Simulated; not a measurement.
Input file for the program:

Input:
```yaml
crystal:
  lattice:
    - [0.0087217764, 5.7431251472, 0.0]
    - [4.2929676998, 0.0, 0.0]
    - [-2.1420413625, -1.5301904799, -6.2444187616]
  atoms:
    - { symbol: Bi, position: [0.3148756599, 0.160997005, 0.3219475873] }
    - { symbol: Bi, position: [0.6851243401, 0.839002995, 0.6780524127] }
    - { symbol: Bi, position: [0.7946444164, 0.5732603528, 0.14507983] }
    - { symbol: Bi, position: [0.2053555836, 0.4267396472, 0.85492017] }
    - { symbol: Pd, position: [0.8301334858, 0.2223751214, 0.4443538037] }
    - { symbol: Pd, position: [0.1698665142, 0.7776248786, 0.5556461963] }
kpoints:
  mp_grid: { grid: [8, 10, 7] }
hamiltonian:
  xc: r2scan
  pseudopotentials: { kind: paw }
scf:
  occupations: { method: gaussian, width: 0.1 }
relax:
  f_tol: 0.002
  max_steps: 60
  cell: { stress_tol: 0.008 }
output: { eigenvalues: true }
```

Output (shortened):

```
Pseudopotential: Bi, paw, valence charge 15
Pseudopotential: Pd, paw, valence charge 18
Functional definition: r2SCAN
Crystal: 6 atoms, lattice volume = 153.956 Å³
Basis set: ecut = 500 eV, 3913 PW (Γ), exchange–correlation on 180×128×200 points (64 copies of the dense FFT grid, shifted against one another)
Bands: 58, of which v1, the nominal top of the filled ones, is band 48 counted from 1 (47 counted from 0)
Symmetry: 2 space group operations
Space group: P-1 (ITA 2), of the structure as read, at distance tolerance 5.4e-5 Å
k-points: 282 of 560
SCF 1 converged in 8 iterations: F = -63616.905606 eV  dr2 = 9.51e-8
relax step   1: F+E_penalty+E_count = -63616.90560642 eV  Δ(F+E_penalty+E_count) = +0.000e0 eV  max|allowed force component| = 3.149e-2 eV/Å  Δτ_max = 0.0000 Å  P = -0.012 GPa  Ω = 153.956 Å³  (8 SCF iters, dr2 threshold 1.00e-7 eV, accepted)
Crystal: 6 atoms, lattice volume = 154.234 Å³
Basis set: ecut = 500 eV, 3915 PW (Γ), exchange–correlation on 180×128×200 points (64 copies of the dense FFT grid, shifted against one another)
SCF 2 converged in 8 iterations: F = -63616.907299 eV  dr2 = 6.29e-8
relax step   2: F+E_penalty+E_count = -63616.90729911 eV  Δ(F+E_penalty+E_count) = -1.693e-3 eV  max|allowed force component| = 1.243e-2 eV/Å  Δτ_max = 0.0171 Å  P = -0.008 GPa  Ω = 154.234 Å³  energy of the carried Pulay correction = -1.417e-4 eV  (8 SCF …
Crystal: 6 atoms, lattice volume = 154.194 Å³
Basis set: ecut = 500 eV, 3905 PW (Γ), exchange–correlation on 180×128×200 points (64 copies of the dense FFT grid, shifted against one another)
SCF 3 converged in 7 iterations: F = -63616.907480 eV  dr2 = 8.91e-9
relax step   3: F+E_penalty+E_count = -63616.90748039 eV  Δ(F+E_penalty+E_count) = -1.813e-4 eV  max|allowed force component| = 3.489e-3 eV/Å  Δτ_max = 0.0028 Å  P = +0.014 GPa  Ω = 154.194 Å³  energy of the carried Pulay correction = -1.214e-4 eV  (7 SCF …
Crystal: 6 atoms, lattice volume = 154.355 Å³
Basis set: ecut = 500 eV, 3907 PW (Γ), exchange–correlation on 180×128×200 points (64 copies of the dense FFT grid, shifted against one another)
SCF 4 converged in 8 iterations: F = -63616.907367 eV  dr2 = 1.22e-9
relax step   4: F+E_penalty+E_count = -63616.90736746 eV  Δ(F+E_penalty+E_count) = +1.129e-4 eV  max|allowed force component| = 8.207e-3 eV/Å  Δτ_max = 0.0029 Å  P = -0.061 GPa  Ω = 154.355 Å³  energy of the carried Pulay correction = -2.030e-4 eV  (8 SCF …
Crystal: 6 atoms, lattice volume = 154.234 Å³
SCF 5 converged in 10 iterations: F = -63616.907480 eV  dr2 = 1.08e-12
relax step   5: F+E_penalty+E_count = -63616.90747990 eV  Δ(F+E_penalty+E_count) = +4.926e-7 eV  max|allowed force component| = 1.295e-3 eV/Å  Δτ_max = 0.0017 Å  P = +0.005 GPa  Ω = 154.234 Å³  energy of the carried Pulay correction = -1.415e-4 eV  (10 SCF iters, accepted)
Crystal: 6 atoms, lattice volume = 154.234 Å³
SCF 6 converged in 8 iterations: F = -63616.907644 eV  dr2 = 8.10e-13
relax step   6: F+E_penalty+E_count = -63616.90764401 eV  Δ(F+E_penalty+E_count) = -1.641e-4 eV  max|allowed force component| = 1.303e-3 eV/Å  Δτ_max = 0.0000 Å  P = +0.006 GPa  Ω = 154.234 Å³  stress off target by 9.68e-3 GPa  SCF on the basis re-selected at …
Crystal: 6 atoms, lattice volume = 154.240 Å³
SCF 7 converged in 7 iterations: F = -63616.907642 eV  dr2 = 4.64e-11
relax step   7: F+E_penalty+E_count = -63616.90764208 eV  Δ(F+E_penalty+E_count) = +1.925e-6 eV  max|allowed force component| = 2.887e-4 eV/Å  Δτ_max = 0.0004 Å  P =  0.000 GPa  Ω = 154.240 Å³  energy of the carried Pulay correction = -3.104e-6 eV  (7 SCF …
Crystal: 6 atoms, lattice volume = 154.240 Å³
SCF 8 converged in 6 iterations: F = -63616.907643 eV  dr2 = 4.66e-13
relax step   8: F+E_penalty+E_count = -63616.90764254 eV  Δ(F+E_penalty+E_count) = -4.585e-7 eV  max|allowed force component| = 2.889e-4 eV/Å  Δτ_max = 0.0000 Å  P =  0.000 GPa  Ω = 154.240 Å³  stress off target by 1.47e-3 GPa  SCF on the basis re-selected at …
SCF converged after 6 iterations
Stability not checked: this state was not tested for a lower state beside it, because too few of the mixer's solves of this state at the end of the SCF gave a …
Free energy (F): -63616.907643 eV
Harris-Foulkes:  -63616.907643 eV  (|F-HF|=2.18e-11)
Internal energy: -63616.896453 eV  (E = F + TS)
E sigma→0 (E₀):  -63616.902048 eV
Entropy (-TS):   -0.011190 eV (-1.865 meV/atom)
Fermi energy:    13.181036 eV
--- Per-component energies (eV) ---
  E_band       = -842.007217
  E_kinetic    = 2238.170505
  E_local      = -11593.562798  (includes V_loc(G=0)·N_el)
  E_nonlocal   = 2681.566578
  E_hartree    = 4364.163233
  E_xc         = -883.902480
  E_vxc        = -1091.929659  (∫ρ·V_xc dr)
  E_paw        = -50301.634558  (= ΣΔE_a)
  E_vpaw       = -1882.730157  (= ΣTr[D̂ρ^β])
  E_aug_tail   = -0.000893  (compensation charges beyond the density's cutoff)
  E_vtau       = 78.152767  (kinetic-family band-sum trace: ∫τ·v_τ [+ j·A + Jᵃ·Aᵃ] dr)
  E_ewald      = -10124.294057
  E_core_change = 2.598016  (= ΣΔE_core)
  E_smearing   = -0.011190  (= −TS)
  E_closure    =  0.000000  (closes the sum)
  Σ components = -63616.907643   (vs F -63616.907643, Δ=0.00e0)
--- Forces (eV/Å), atoms counted from 1 ---
  atom   1  Bi     0.00011391     0.00011499    -0.00011769
  atom   2  Bi    -0.00011391    -0.00011499     0.00011769
  atom   3  Bi     0.00008609     0.00028891    -0.00013514
  atom   4  Bi    -0.00008609    -0.00028891     0.00013514
  atom   5  Pd     0.00005616     0.00015744     0.00000465
  atom   6  Pd    -0.00005616    -0.00015744    -0.00000465
  max |Σ_I F_I| component: 0.00e0 eV/Å
--- Stress (GPa, compression-positive) ---
       -0.000459       0.000216       0.000878
        0.000216      -0.001324       0.000519
        0.000878       0.000519       0.000339
  P = ⅓ Tr σ = -0.0005 GPa (-0.005 kbar)
--- Band table (eV; the first three rows and the last of 282) ---
  k-point 0: bands = ["-73.8660", "-73.8554", "-38.8466", "-38.8029", "-38.7731", "-38.7696", "-38.7467", "-38.7389", "-10.6080", "-10.5788", "-10.5577", "-10.5575", "-10.5559", "-10.5405", "-10.5313", "-10.5306", "-10.5030", "-10.5019", "-10.4829", …
  k-point 1: bands = ["-73.8660", "-73.8554", "-38.8466", "-38.8029", "-38.7731", "-38.7696", "-38.7467", "-38.7389", "-10.6086", "-10.5793", "-10.5586", "-10.5567", "-10.5557", "-10.5395", "-10.5322", "-10.5313", "-10.5047", "-10.5020", "-10.4823", …
  k-point 2: bands = ["-73.8660", "-73.8554", "-38.8466", "-38.8029", "-38.7731", "-38.7696", "-38.7467", "-38.7389", "-10.6100", "-10.5804", "-10.5604", "-10.5559", "-10.5543", "-10.5372", "-10.5361", "-10.5307", "-10.5089", "-10.5020", "-10.4817", …
  k-point 281: bands = ["-73.8607", "-73.8607", "-38.8356", "-38.8352", "-38.7634", "-38.7632", "-38.7413", "-38.7407", "-10.5953", "-10.5849", "-10.5610", "-10.5581", "-10.5406", "-10.5372", "-10.5330", "-10.5253", "-10.5002", "-10.4986", "-10.4835", …
--- Relaxed structure (6 steps of the walk, 5 accepted, 2 SCFs on fresh bases) ---
  F+E_penalty+E_count = -63616.90764254 eV   max|allowed force component| = 2.889e-4 eV/Å   (the final SCF, on the basis selected at the relaxed cell)
  cell:  # Å, volume = 154.2398 Å³
    - [0.002420949671420468, 5.709179972857654, -0.009752709294328485]
    - [4.309139031489092, -0.004734406385026674, 0.0037723936327393195]
    - [-2.1539099641121644, -1.5081741165037068, -6.268791451357871]
  atoms:
    - { symbol: Bi, position: [0.31351482579601364, 0.16053999097945884, 0.32078947532805785] }
    - { symbol: Bi, position: [0.6864851742039861, 0.8394600090205411, 0.6792105246719421] }
    - { symbol: Bi, position: [0.7954088636329245, 0.5737727100535155, 0.1479466572525863] }
    - { symbol: Bi, position: [0.20459113636707502, 0.42622728994648434, 0.8520533427474135] }
    - { symbol: Pd, position: [0.8293141518375908, 0.22243455355618164, 0.44525589521291575] }
    - { symbol: Pd, position: [0.1706858481624091, 0.7775654464438182, 0.554744104787084] }
```

Cost: very roughly 40 core-minutes on shared cores.

Space group C2/m. The first step of the workflow began from a Materials Project structure, measured or hypothetical; the Crystallography Open Database files this formula in space group No. 12, but the cells were not matched. Its standing as an ambient phase is unchecked. The r²SCAN relaxation kept the symmetry of its start; whether a distortion lowers the energy is not shown. The run is not spin-polarised. Point labels and valley counts follow the cell and symmetry of the run, lower than the named group. Spin–orbit coupling is left out wherever it is not named.

Potentials: the later of the program's two PAW sets.

The program is a plane-wave DFT code.
